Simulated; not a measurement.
A starting guess for Gd:

```yaml
crystal:
  lattice:
    - [3.64000, 0.00000, 0.00000]
    - [-1.82000, 3.15233, 0.00000]
    - [0.00000, 0.00000, 5.78032]
  atoms:
    - { symbol: Gd, position: [0.33333, 0.66667, 0.75000], spin: 7.0 }
    - { symbol: Gd, position: [0.66667, 0.33333, 0.25000], spin: 7.0 }
```

Question: What pressure does the unnamed program at the PBE+D3(BJ) level (PAW) find here?

Answer: -1.7 GPa.

Question: Cell and atoms are relaxed under the start's symmetry. What changes?

Answer: The volume shrinks by 5.1 % and the energy changes by -10 meV/atom; space group P6_3/mmc. Structure at the end of this first relaxation, on a coarse k-mesh:
```yaml
crystal:
  lattice:
    - [3.56837, 0.00000, 0.00000]
    - [-1.78418, 3.09030, 0.00000]
    - [0.00000, 0.00000, 5.70599]
  atoms:
    - { symbol: Gd, position: [0.33333, 0.66667, 0.75000] }
    - { symbol: Gd, position: [0.66667, 0.33333, 0.25000] }
```

Symmetry was held in the PBE+D3(BJ) relaxation, as lowered by the spin order. The runs shown start from the moments given; the last run of the workflow is antiferromagnetic, chosen from 5 collinear starts compared on coarse meshes (ties went to the first, and starts can fall back to one state), not a proven ground state. Textbook magnetic order: ferromagnetic. Caveat: open 4f shells can settle in a state that is not the lowest. No Hubbard U is applied. The pairwise dispersion correction was not fitted to metals. Spin–orbit coupling is left out wherever it is not named.

Potentials: the earlier of the program's two PAW sets.
